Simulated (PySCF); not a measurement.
A molecule has these computed properties:

* **orbital gap (PBE/def2-TZVP, PySCF; gas phase, geometry PBE-D3(BJ)/def2-SVP)**: 3.23 eV
* **highest occupied level (PBE0/def2-TZVP, PySCF; gas phase, geometry PBE-D3(BJ)/def2-SVP)**: -7.44 eV
* **dipole moment (PBE0/def2-TZVP, PySCF; gas phase, geometry PBE-D3(BJ)/def2-SVP)**: 3.24 D
* **mean static polarisability (PBE/def2-TZVP, PySCF; gas phase, geometry PBE-D3(BJ)/def2-SVP)**: 82.5 bohr³
* **highest occupied level (PBE/def2-TZVP, PySCF; gas phase, geometry PBE-D3(BJ)/def2-SVP)**: -6.10 eV
* **dipole moment (PBE/def2-TZVP, PySCF; gas phase, geometry PBE-D3(BJ)/def2-SVP)**: 2.96 D
* **orbital gap (PBE0/def2-TZVP, PySCF; gas phase, geometry PBE-D3(BJ)/def2-SVP)**: 5.66 eV
* **mean static polarisability (PBE0/def2-TZVP, PySCF; gas phase, geometry PBE-D3(BJ)/def2-SVP)**: 79.2 bohr³

Problem. To which candidate do these values belong?
(A) C2H9AlFN (SMILES CNC.[F][AlH2])
(B) CH3ClFNSi2 (SMILES F[Si@]1(Cl)N=C[SiH2]1)
(C) CH6GeO2Si (SMILES [CH3][GeH]1[O][SiH2][O]1)
(D) CH5ClO3Si (SMILES CO[Si](O)(O)Cl)

Solution. B, CH3ClFNSi2 (SMILES F[Si@]1(Cl)N=C[SiH2]1). The others differ: CH6GeO2Si (SMILES [CH3][GeH]1[O][SiH2][O]1) has orbital gap 5.38 eV (PBE/def2-TZVP, PySCF; gas phase, geometry PBE0-D3(BJ)/def2-SVP) and dipole moment 2.17 D (PBE/def2-TZVP, PySCF; gas phase, geometry PBE0-D3(BJ)/def2-SVP); C2H9AlFN (SMILES CNC.[F][AlH2]) has dipole moment 5.46 D (PBE/def2-TZVP, PySCF; gas phase, geometry PBE0-D3(BJ)/def2-SVP) and orbital gap 5.64 eV (PBE/def2-TZVP, PySCF; gas phase, geometry PBE0-D3(BJ)/def2-SVP); CH5ClO3Si (SMILES CO[Si](O)(O)Cl) has orbital gap 6.53 eV (PBE/def2-TZVP, PySCF; gas phase, geometry B3LYP-D3(BJ)/def2-SVP) and orbital gap 9.08 eV (PBE0/def2-TZVP, PySCF; gas phase, geometry B3LYP-D3(BJ)/def2-SVP).
